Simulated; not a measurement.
The relaxed structure here is a generated cell of TiC: the first start was made by placing the elements on the sites of a structure type, and the end was not matched to a known phase here, so it may be hypothetical. Known forms of TiC include space group No. 225.

A relaxed structure of TiC. Space group P6₃/mmc (No. 194), NiAs type. Calculation: PBE (plane waves to 420 eV, PAW, scalar-relativistic).

Space group P6₃/mmc (No. 194); a = 3.0413 Å, b = 3.0413 Å, c = 5.3810 Å, α = 90.00°, β = 90.00°, γ = 120.00°

| atom | site | symmetry | x | y | z |
|---|---|---|---|---|---|
| C | 2d | -6m2 | 0.6667 | 0.3333 | 0.2500 |
| Ti | 2a | -3m. | 0.0000 | 0.0000 | 0.0000 |

```json
{
 "volume_per_atom": "10.78 Å³",
 "density": "4.61 g/cm³",
 "band_gap": "no gap (metallic)",
 "Density of states at the Fermi level": "about 0.25 states/eV/atom (0.05 eV Fermi–Dirac broadening, 18×18×9 k-mesh)",
 "shortest_distances": "C–Ti 2.21 Å; Ti–Ti 2.69 Å; C–C 3.04 Å",
 "k-mesh": "18×18×9"
}
```

Band energies at high-symmetry points (eV from the Fermi level; labels of this space group; no spin-orbit coupling), from −5 eV up to 1.0 eV:

| point | energies |
|---|---|
| Γ | -2.15 -2.15 -1.05 |
| M | -3.39 -2.40 -2.32 -1.34 -0.94 0.50 |
| K | -3.95 -3.95 -3.66 -2.41 -2.41 -0.52 |
| A | -2.81 -2.81 -1.10 -1.10 -1.10 -1.10 |
| L | -4.41 -4.41 -1.97 -1.97 -1.35 -1.35 0.68 0.68 |
| H | -3.92 -3.92 -2.43 -2.43 -2.20 -2.20 |

No spin polarisation in the result.

The run could not lose the symmetry of its start, so the end can be a saddle point.

It was reached from a disturbed copy of a Pmma (No. 51) cell, against which it lies -0.36 eV/atom.
